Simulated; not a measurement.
Mo$_{2}$ZrC$_{2}$O$_{2}$:
```yaml
crystal:
  lattice:
    - [3.02348, 0.00000, 0.00000]
    - [-1.51174, 2.61841, 0.00000]
    - [0.00000, 0.00000, 42.00000]
  atoms:
    - { symbol: O, position: [0.66667, 0.33333, 0.40728] }
    - { symbol: Mo, position: [0.33333, 0.66667, 0.43534] }
    - { symbol: C, position: [0.66667, 0.33333, 0.46526] }
    - { symbol: Zr, position: [0.00000, 0.00000, 0.50000] }
    - { symbol: C, position: [0.33333, 0.66667, 0.53474] }
    - { symbol: Mo, position: [0.66667, 0.33333, 0.56466] }
    - { symbol: O, position: [0.33333, 0.66667, 0.59272] }
```
Free-standing layer in the xy plane with vacuum along z and no interaction between images.

Relaxed with PBE. Special points in fractions of this cell's reciprocal vectors: Γ (0.000, 0.000, 0.000); M (0.500, 0.000, 0.000); K (0.333, 0.333, 0.000).

### Question
List the band energies nearest the Fermi level at these points for PBE (plane waves, PAW).

### Answer
In eV from the Fermi level; about four levels below and three above (degenerate sets whole), none deeper than 8.9 eV; points with the same levels are listed once.

```json
[
 {"k": "Γ", "below": "-2.96 -2.96 -1.44 -0.48", "above": "0.02 0.02 0.78"},
 {"k": "M", "below": "-2.41 -1.91 -1.82 -0.90", "above": "0.72 1.46 1.87"},
 {"k": "K", "below": "-3.08 -3.08 -1.20 -1.09", "above": "0.51 0.51 2.22 2.22"}
]
```

Space group P-3m1 (ordered double-metal MXene-type). The layer was typed in or built on a layer type; whether it exists free-standing was not checked. The cell was relaxed with PBE under the symmetry of its start; whether a distortion lowers the energy is not shown. No spin polarisation was allowed. No Hubbard U is applied. A small band overlap can be real or an error of a semilocal functional. The Fermi level of a semimetal is unsure by some 0.05 eV on such meshes. Scalar-relativistic: spin–orbit coupling is off unless named, which matters more the heavier the elements.

Potentials: the later of the program's two PAW sets.
